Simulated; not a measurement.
An input and the part of its output that reports the observables at the nuclei.

The cell is a computed structure from the Materials Project (it need not be an observed phase).

```yaml
crystal:
  lattice:
    - [5.6482564231, 0.0, 0.0]
    - [-0.0896480632, 5.9314486881, 0.0]
    - [-0.3127796941, -0.1599119299, 8.0124711368]
  atoms:
    - { symbol: La, position: [0.491249, 0.07052, 0.265086] }
    - { symbol: La, position: [0.040018, 0.56467, 0.25778] }
    - { symbol: La, position: [0.508751, 0.92948, 0.734914] }
    - { symbol: La, position: [0.959982, 0.43533, 0.74222] }
    - { symbol: Mg, position: [0.0, 0.0, 0.0] }
    - { symbol: Mo, position: [0.5, 0.5, 0.0], spin: 1.0 }
    - { symbol: Mo, position: [0.0, 0.0, 0.5], spin: 1.0 }
    - { symbol: O, position: [0.100131, 0.037235, 0.750193] }
    - { symbol: O, position: [0.16114, 0.278384, 0.451335] }
    - { symbol: O, position: [0.215149, 0.297708, 0.061809] }
    - { symbol: O, position: [0.296947, 0.830901, 0.451192] }
    - { symbol: O, position: [0.305113, 0.783876, 0.067017] }
    - { symbol: O, position: [0.376814, 0.531892, 0.777165] }
    - { symbol: O, position: [0.899869, 0.962765, 0.249807] }
    - { symbol: O, position: [0.83886, 0.721616, 0.548665] }
    - { symbol: O, position: [0.784851, 0.702292, 0.938191] }
    - { symbol: O, position: [0.623186, 0.468108, 0.222835] }
    - { symbol: O, position: [0.694887, 0.216124, 0.932983] }
    - { symbol: O, position: [0.703053, 0.169099, 0.548808] }
magnetization:
  spin_polarized: true
kpoints:
  mp_grid: { grid: [4, 4, 3] }
scf:
  occupations: { method: fermi_dirac, width: 0.02 }
hamiltonian:
  xc: r2scan
  pseudopotentials: { kind: paw }
output:
  forces: true
  stress: true
  populations: true
  efg:
    quadrupole_moments_barn: { La: 0.206, Mg: 0.1994, Mo: -0.022, O: -0.02558 }
    contact_densities: true
  write_density: true
  write_potential: true
  elf: true
  volumetric_format: npy
```

```sh
dft run input.yaml --threads 2 --pin off --max-ram 5120MiB --backend cpu --events-out ev --progress --plain --runs-dir out
```

Of the output, the block on the nuclei alone is shown; the set-up, the SCF iterations, energies, forces and stress are cut. One atom of each set with nearly equal values is shown.

```
--- PAW observables at the nuclei: V_zz in 10²¹ V/m², potentials from the cell's mean, atoms counted from 1 ---
  atom   1  La V_zz =    -9.540976   η = 0.8020   by run symmetry: allowed   C_q = -47.5242 MHz
            electrostatic potential = -9875.231133 V   contact ρ = 2245799.072058 e/Å³   contact ρ_s (e/Å³): all electrons +0.148651, valence +0.194533
  atom   2  La V_zz =    -8.643241   η = 0.8781   by run symmetry: allowed   C_q = -43.0525 MHz
            electrostatic potential = -9875.153737 V   contact ρ = 2245799.622700 e/Å³   contact ρ_s (e/Å³): all electrons +0.172023, valence +0.227379
  atom   5  Mg V_zz =    -0.724237   η = 0.8270   by run symmetry: allowed   C_q = -3.4919 MHz
            electrostatic potential = -1107.919537 V   contact ρ = 7781.289252 e/Å³   contact ρ_s (e/Å³): all electrons +0.032597, valence +0.032233
  atom   6  Mo V_zz =    -4.721330   η = 0.4157   by run symmetry: allowed   C_q = +2.5115 MHz
            electrostatic potential = -6349.604027 V   contact ρ = 594851.579656 e/Å³   contact ρ_s (e/Å³): all electrons -2.502453, valence -0.915128
  atom   7  Mo V_zz =    -7.403362   η = 0.7936   by run symmetry: allowed   C_q = +3.9383 MHz
            electrostatic potential = -6349.776320 V   contact ρ = 594854.116693 e/Å³   contact ρ_s (e/Å³): all electrons -2.259970, valence -0.779870
  atom   8  O  V_zz =    +3.744068   η = 0.2813   by run symmetry: allowed   C_q = -2.3158 MHz
            electrostatic potential = -627.027107 V   contact ρ = 2152.085219 e/Å³   contact ρ_s (e/Å³): all electrons +0.064225, valence +0.135878
  atom   9  O  V_zz =    +1.808772   η = 0.7338   by run symmetry: allowed   C_q = -1.1188 MHz
            electrostatic potential = -626.803232 V   contact ρ = 2153.370727 e/Å³   contact ρ_s (e/Å³): all electrons -0.009303, valence -0.054148
  atom  10  O  V_zz =    -3.706043   η = 0.8042   by run symmetry: allowed   C_q = +2.2923 MHz
            electrostatic potential = -626.962639 V   contact ρ = 2152.156900 e/Å³   contact ρ_s (e/Å³): all electrons +0.075002, valence +0.161714
  atom  11  O  V_zz =    +1.533632   η = 0.7623   by run symmetry: allowed   C_q = -0.9486 MHz
            electrostatic potential = -627.133767 V   contact ρ = 2153.015776 e/Å³   contact ρ_s (e/Å³): all electrons +0.087955, valence +0.191851
  atom  12  O  V_zz =    +4.034253   η = 0.4252   by run symmetry: allowed   C_q = -2.4953 MHz
            electrostatic potential = -627.112998 V   contact ρ = 2152.158586 e/Å³   contact ρ_s (e/Å³): all electrons +0.116150, valence +0.203114
  atom  13  O  V_zz =    -2.304223   η = 0.2589   by run symmetry: allowed   C_q = +1.4252 MHz
            electrostatic potential = -626.772873 V   contact ρ = 2153.658032 e/Å³   contact ρ_s (e/Å³): all electrons -0.025585, valence -0.087261
```

The run took 8.4 min of wall time (16 min of CPU time) and 2.5 GiB at its peak, on 2 threads of Arm Neoverse V1 (aarch64; 28 cores open to the job, memory cap 5.0 GiB, no GPU), a shared host with a load of 0.9 a core.

At this cell the r2SCAN pressure is -5 GPa, so with r2SCAN the cell would shrink if it were relaxed. The entry's cell may itself be off. The largest force is 1.1 eV/Å, so the atoms aren't at the calculated equilibrium and relaxing them would move these values. The program didn't check the stability of this electronic state in full, so a lower one may lie near. Without spin–orbit coupling (the program notes it for La and Mo) the gradients can shift by some per cent, and by up to a factor of two, as the program warns. With a gap of 0.5 eV on this mesh, small gradients can still move by 0.1 × 10²¹ V/m² or more as the k-mesh gets denser. All moments are parallel here, as the start or the cell imposes; many such compounds order antiparallel, where fields and spin densities carried over to other atoms largely cancel. The magnetic order is the one that the run reached from its start moments, not necessarily the measured one.
